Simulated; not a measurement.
**Field gradients at the nuclei in NaHfPCO7**

The cell is a Materials Project structure (computed, not necessarily an observed phase), atoms as given.

Space group P2_1 (No. 4); a = 5.5552, b = 6.6555, c = 9.3080 Å, β = 92.34°.

```csv
site,Wyckoff,site symmetry,x,y,z
Na,2a,1,0.2408,0.5064,0.7964
Hf,2a,1,0.7909,0.2333,0.6574
P,2a,1,0.7244,0.7400,0.5612
C,2a,1,0.7233,0.2657,0.9263
O9,2a,1,0.3128,0.7532,0.9443
O10,2a,1,0.9405,0.2634,0.8679
O11,2a,1,0.5479,0.2760,0.8222
O12,2a,1,0.7793,0.9263,0.6557
O13,2a,1,0.8003,0.5501,0.6449
O14,2a,1,0.1321,0.2560,0.5786
O15,2a,1,0.4515,0.7317,0.5177
```

One atom of each set is listed.

Level of theory: DFT, r2SCAN, plane waves and PAW, scalar-relativistic, 500 eV cutoff, Γ-centred 4×3×3 k-points, Fermi–Dirac smearing 0.02 eV.

V_zz is the principal component of the electric field gradient with the largest magnitude, η = (V_xx − V_yy)/V_zz and C_Q = eQV_zz/h.

Na-23: I = 3/2, Q = 104.0 mb; Hf-179: I = 9/2, Q = 3793 mb; ¹⁷O: I = 5/2, Q = -25.58 mb. Q values from Pyykkö, Mol. Phys. 116, 1328 (2018).

Question: Give the quadrupolar parameters of the distinct sites.

Answer: 

| site | atoms | first shell | V_zz (10²¹ V/m²) | η | C_Q (MHz) |
| --- | --- | --- | --- | --- | --- |
| Na | 2 | 5 O at 2.17–2.79 Å | -1.43 | 0.80 | -3.59 |
| Hf | 2 | 6 O at 2.04–2.11 Å | -8.21 | 0.53 | -753 |
| P | 2 | 4 O at 1.53–1.56 Å | -1.29 | 0.62 | – |
| C | 2 | 3 O at 1.23–1.35 Å | 2.65 | 0.68 | – |
| O9 | 2 | 1 C at 1.23 Å, 1 Na at 2.17 Å, angle 130° | -13.62 | 0.50 | 8.43 |
| O10 | 2 | 1 C at 1.34 Å, 1 Hf at 2.11 Å, angle 93°; also 1 Na at 2.44 Å | 11.83 | 0.50 | -7.32 |
| O11 | 2 | 1 C at 1.35 Å, 1 Hf at 2.10 Å, 1 Na at 2.30 Å | 11.92 | 0.41 | -7.37 |
| O12 | 2 | 1 P at 1.54 Å, 1 Hf at 2.04 Å, angle 144° | 9.65 | 0.06 | -5.97 |
| O13 | 2 | 1 P at 1.53 Å, 1 Hf at 2.11 Å, angle 148°; also 1 Na at 2.79 Å | 9.76 | 0.15 | -6.04 |
| O14 | 2 | 1 P at 1.56 Å, 1 Hf at 2.07 Å, angle 143°; also 1 Na at 2.67 Å | 9.89 | 0.21 | -6.12 |
| O15 | 2 | 1 P at 1.55 Å, 1 Hf at 2.07 Å, angle 143°; also 1 Na at 3.26 Å | 9.48 | 0.29 | -5.87 |

At O12, O13, O14 and O15 V_zz points along the shorter of its two bonds, to P (within 6°) in each case. At C V_zz stands upright on the plane through its three neighbours (within 3°). At O10 V_zz points along the shorter of its two bonds, to C (within 8°).

P, C have no stable isotope with a ground-state quadrupole moment in the table, so no C_Q is given.

The largest force is 1.3 eV/Å, so the atoms aren't at the calculated equilibrium and relaxing them would move these values. Without spin–orbit coupling the gradients at and beside Hf can be off by some per cent, at some sites by more.

The run behind this (22 atoms in its input) needed 2.6 min (wall time) on one thread of AMD EPYC 7R43 (Zen 3). The command was `dft run input.yaml --threads 1 --pin off --max-ram 2560MiB --backend cpu --events-out ev --progress --plain --runs-dir out`. The host was shared with other jobs. The program was a development build.
